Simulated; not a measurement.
Pa₃Ag in the antiAuCu3 structure

The computed numbers are results of PBEsol, scalar-relativistic (collinear spin) in a plane-wave PAW code at 420 eV, Γ-centred 8×8×8 mesh, 0.05 eV Gaussian smearing; PAW files: the program's generated set soft_2.

Space group Pm-3m (No. 221). a = 4.492 Å, b = 4.492 Å, c = 4.492 Å, α = 90.00°, β = 90.00°, γ = 90.00°
```tsv
atom	site	symmetry	x	y	z
Pa	3c	4/mm.m	0.0000	0.5000	0.5000
Ag	1a	m-3m	0.0000	0.0000	0.0000
```

The start was a prototype's sites filled with these elements, not a measured cell.

Magnetic state: non-magnetic, site spin moments none.

The cell above was scaled in volume, its shape and atoms being fixed by the lattice's symmetry. Energies are counted from the cell above.

```csv
V (Å³/atom),ΔE (meV/atom),P from the stress (GPa)
21.758,12.40,4.71
22.212,2.84,2.21
22.665,0.00,-0.04
23.118,3.18,-2.07
23.572,11.81,-3.90
```

Do the energies and the pressures agree? Compare −ΔE/ΔV between neighbouring points (1 meV/Å³ = 0.1602 GPa) with the mean of their pressures.

```tsv
interval (Å³/atom)	−ΔE/ΔV (GPa)	mean P (GPa)
21.76 to 22.21	3.4	3.5
22.21 to 22.67	1.0	1.1
22.67 to 23.12	-1.1	-1.1
23.12 to 23.57	-3.0	-3.0
```
They differ by 0.08 GPa at most.

What do the two routes give for V0, B0 and B0′?

A third-order Birch–Murnaghan fit of the energies: V0 = 22.64 Å³/atom, B0 = 107 GPa, B0′ = 4.3. A polynomial of P in ln V, with B = −dP/d ln V at P = 0: V0 = 22.66 Å³/atom, B0 = 107 GPa, B0′ = 4.2.

B0·V0 = 107.0 GPa × 22.64 Å³ = 15.13 eV/atom sets the scale: near the minimum ΔE ≈ ½ B0 V0 x², with x = V/V0 − 1, and a pressure of 1.1 GPa squeezes the volume by about 1 %. At the ends of the curve: x = −3.9 % predicts 11.6 meV/atom and the run gives 12.4; x = +4.1 % predicts 12.7 meV/atom and the run gives 11.8. The lopsidedness is anharmonic: atoms resist being pushed together more than being pulled apart.

No spin–orbit coupling, a notable omission for heavy elements. The starting moments died out; a magnetic state reached from other starts isn't excluded. The run is a metal.

Cost: 5 of the runs behind this (inputs of 4 atoms) needed 19 to 31 s of wall time each (median 20 s), on 4 threads (processor not recorded). The program was a development build.
